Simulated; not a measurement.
## Li$_{2}$Lu, settings compared

The input file (plane waves):

```yaml
crystal:
  lattice:
    - [0.0, 3.086606, 3.086606]
    - [3.086606, 0.0, 3.086606]
    - [3.086606, 3.086606, 0.0]
  atoms:
    - { symbol: Li, position: [0.25, 0.25, 0.25] }
    - { symbol: Li, position: [0.75, 0.75, 0.75] }
    - { symbol: Lu, position: [0.0, 0.0, 0.0] }
  symmetry: { tolerance: 0.0003 }
kpoints:
  mp_grid: { grid: [5, 5, 5], shift: [0, 0, 0] }
magnetization:
  spin_polarized: false
scf:
  occupations: { method: gaussian, width: 0.0181 }
hamiltonian:
  pseudopotentials: { kind: paw }
  xc: pbe
basis:
  ecutwfc: 420
output:
  forces: true
  stress: true
  eigenvalues: true
relax:
  max_steps: 40
  cell: {}
```

The command:

```bash
dft run input.yaml --threads 1 --pin off --max-ram 2560MiB --backend cpu --events-out ev --progress --plain --runs-dir out
```

Origin of the cell: a known structure type with other elements, at an estimated volume, so it need not be a known compound.

Output of this run (shortened):

```
Pseudopotentials: kind: paw
Pseudopotential: Li, paw, valence charge 3, recommended cutoff 420 eV (normal), Li.paw
Pseudopotential: Lu, paw, valence charge 25, recommended cutoff 420 eV (normal), Lu.paw
Functional definition: PBE
  exchange = pbe_x(kappa = kappa, mu = beta*pi^2/3)
  correlation = pbe_c(beta = beta)
Crystal: 3 atoms, lattice volume = 58.813 Å³
Basis set: ecut = 420 eV, 1139 PW (Γ), exchange–correlation on 60×60×60 points (8 copies of the dense FFT grid, shifted against one another)
Bands: 20, of which v1, the nominal top of the filled ones, is band 16 counted from 1 (15 counted from 0)
Symmetry: 48 space group operations
Space group: Fm-3m (ITA 225), of the structure as read, at distance tolerance 1.2e-3 Å
k-points: 10 of 125
[… 4 lines left out …]
Initial density: superposition of atomic densities (neutral atoms: chi_scale 0, normalization atom), corrected by the library's trained network
Functional: x = pbe(κ = 0.804, μ = 0.219515), c = pbe(β = 0.066725)
SCF iter   1: F=—  HF=-15138.552775 eV  Δρ=2.48e-3  dr2=6.05e-3
SCF iter   2: F=—  HF=-15138.550629 eV  Δρ=1.54e-3  dr2=1.71e-3  defer=3
SCF iter   3: F=—  HF=-15138.549172 eV  Δρ=9.45e-4  dr2=5.83e-4  defer=3
SCF iter   4: F=—  HF=-15138.549040 eV  Δρ=3.08e-4  dr2=6.27e-5  defer=3
SCF iter   5: F=—  HF=-15138.548999 eV  Δρ=1.21e-4  dr2=1.08e-5  defer=3
SCF iter   6: F=—  HF=-15138.548996 eV  Δρ=3.88e-5  dr2=5.91e-7  defer=3
SCF iter   7: F=-15138.548995 eV  HF=-15138.548995 eV  Δρ=3.50e-6  dr2=1.06e-8
relax step   1: F+E_penalty+E_count = -15138.548995 eV  Δ(F+E_penalty+E_count) = +0.000e0 eV  max|allowed force component| = 7.710e-19 eV/Å  Δτ_max = 0.0000 Å  P = +11.817 GPa  Ω = 58.813 Å³ […]
relax step   2: F+E_penalty+E_count = -15139.058977 eV  Δ(F+E_penalty+E_count) = -5.100e-1 eV  max|allowed force component| = 2.139e-17 eV/Å  Δτ_max = 0.0000 Å  P = +6.299 GPa  Ω = 67.841 Å³ […]
relax step   3: F+E_penalty+E_count = -15139.319995 eV  Δ(F+E_penalty+E_count) = -2.610e-1 eV  max|allowed force component| = 3.084e-18 eV/Å  Δτ_max = 0.0000 Å  P = +2.484 GPa  Ω = 77.748 Å³ […]
relax step   4: F+E_penalty+E_count = -15139.389379 eV  Δ(F+E_penalty+E_count) = -6.938e-2 eV  max|allowed force component| = 1.002e-17 eV/Å  Δτ_max = 0.0000 Å  P = +0.393 GPa  Ω = 85.893 Å³ […]
relax step   5: F+E_penalty+E_count = -15139.391468 eV  Δ(F+E_penalty+E_count) = -2.090e-3 eV  max|allowed force component| = 5.397e-18 eV/Å  Δτ_max = 0.0000 Å  P = +0.025 GPa  Ω = 87.618 Å³ […]
relax step   6: F+E_penalty+E_count = -15139.401558 eV  Δ(F+E_penalty+E_count) = -1.009e-2 eV  max|allowed force component| = 1.243e-17 eV/Å  Δτ_max = 0.0000 Å  P = +0.208 GPa  Ω = 87.618 Å³  stress off target by 2.08e-1 GPa […]
relax step   7: F+E_penalty+E_count = -15139.402213 eV  Δ(F+E_penalty+E_count) = -6.546e-4 eV  max|allowed force component| = 1.002e-17 eV/Å  Δτ_max = 0.0000 Å  P = +0.042 GPa  Ω = 88.583 Å³ […]
relax step   8: F+E_penalty+E_count = -15139.402309 eV  Δ(F+E_penalty+E_count) = -9.654e-5 eV  max|allowed force component| = 9.926e-18 eV/Å  Δτ_max = 0.0000 Å  P = +0.043 GPa  Ω = 88.583 Å³  stress off target by 4.28e-2 GPa […]
SCF 8 converged in 7 iterations: F = -15139.402309 eV  dr2 = 2.51e-12
basis re-selected at this cell: Δ(F+E_penalty+E_count) = -9.654e-5 eV, ΔP = +0.000 GPa vs the last step (what re-selecting the basis moved, of the pressure what is left beyond the Pulay corre […]
SCF converged after 7 iterations
Free energy (F): -15139.402309 eV
Harris-Foulkes:  -15139.402309 eV  (|F-HF|=0.00e0)
Internal energy: -15139.399956 eV  (E = F + TS)
E sigma→0 (E₀):  -15139.401132 eV
Entropy (-TS):   -0.002354 eV (-0.785 meV/atom)
Fermi energy:    4.435575 eV
--- Per-component energies (eV) ---
  E_band       = -428.956318
  E_kinetic    = 454.486228
  E_local      = -8937.641628  (includes V_loc(G=0)·N_el)
  E_nonlocal   = 512.268566
  E_hartree    = 3746.964339
  E_xc         = -234.541919
  E_vxc        = -279.147594  (∫ρ·V_xc dr)
  E_paw        = -7416.655507  (= ΣΔE_a)
  E_vpaw       = 327.149351  (= ΣTr[D̂ρ^β])
  E_aug_tail   = 0.000069  (compensation charges beyond the density's cutoff)
  E_ewald      = -3264.280104
  E_smearing   = -0.002354  (= −TS)
  Σ components = -15139.402309   (vs F -15139.402309, Δ=0.00e0)
--- Forces (eV/Å), atoms counted from 1 ---
  atom   1  Li    -0.000000     0.000000     0.000000
  atom   2  Li    -0.000000    -0.000000    -0.000000
  atom   3  Lu    -0.000000     0.000000     0.000000
  max |Σ_I F_I| component: 6.94e-18 eV/Å
--- Stress (GPa, compression-positive) ---
        0.042828       0.000000       0.000000
        0.000000       0.042828       0.000000
       -0.000000      -0.000000       0.042828
  P = ⅓ Tr σ = 0.0428 GPa (0.428 kbar)
--- Relaxed structure (6 steps of the walk, 6 accepted, 2 SCFs on fresh bases) ---
  F+E_penalty+E_count = -15139.402309 eV   max|allowed force component| = 9.926e-18 eV/Å   (the final SCF, on the basis selected at the relaxed cell)
  cell:  # Å, volume = 88.5835 Å³
    - [0.0, 3.538134, 3.538134]
    - [3.538134, 0.0, 3.538134]
    - [3.538134, 3.538134, 0.0]
  atoms:
    - { symbol: Li, position: [0.25, 0.25, 0.25] }
    - { symbol: Li, position: [0.75, 0.75, 0.75] }
    - { symbol: Lu, position: [0.0, 0.0, 0.0] }
```

The same input was run again with these changes:

1. `scf.occupations.method` gaussian → fermi_dirac; `scf.occupations.width` 0.0181 → 0.001
2. `scf.algorithm` default → direct_min
3. `crystal.symmetry` { tolerance: 0.0003 } → { detect: false }; `scf.algorithm` default → density_mixing
4. `magnetization` { spin_polarized: false } → { spin_polarized: true, spin_orbit: true }; `hamiltonian.pseudopotentials` { kind: paw } → { kind: nc }; `scf.max_iter` default → 100; typed moments: none

```tsv
run	end	SCF iterations	volume (Å³/atom)	max force component (eV/Å)	gap on mesh (eV)	moment (μB)	ΔE(σ→0) (meV/atom)
base	converged	54	29.53	0.000	none	–	0
1	converged	48	29.55	0.000	none	–	0.24
2	converged	38	29.53	0.000	none	–	0.00
3	converged	235	22.26	0.001	none	–	-661.46
4	input refused	0	–	–	–	–	–
```

Energies are compared only where functional, datasets, charge and starting cell are the same.

Run 3 relaxed to another structure than the base run, so its differences aren't those of the setting alone.

Caveats of the base run: no moments, though an odd count or open d shells may carry them; no spin-orbit coupling, though heavy elements are present; the k mesh is coarse if the cell is a metal; the relaxation held the start's symmetry, so the end may be a saddle point.

Run 3: the program displaced the start to leave a saddle point.

Time of the base run: 9.8 s on 1 thread of Arm Neoverse V2, with other jobs on the host, peak memory 0.34 GiB, from the program's own first density.
